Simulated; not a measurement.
LiCl (rock salt, Fm-3m), LDA (plane waves, PAW): ε∞ = 3.18, cell volume 30.58 Å³. Infrared-active transverse modes:

```
ω_TO (cm⁻¹)  oscillator strength S_xx (e²/amu)
-----------  ---------------------------------
227.8                                   0.2336
```

**Question.** Compute the static dielectric constant.

**Answer.** Each mode adds (4.921e7/V) S/ω²: 7.24. So ε0 = 10.4.

**Question.** What LO frequency does the Lyddane–Sachs–Teller relation give?

**Answer.** ω_LO = ω_TO √(ε0/ε∞) = 412 cm⁻¹.

Symmetry was held in the LDA relaxation.

Potentials: the earlier of the program's two PAW sets. The files were generated under PBE; for other functionals the program regenerates the frozen cores, and for LDA and PBEsol the local potential too.
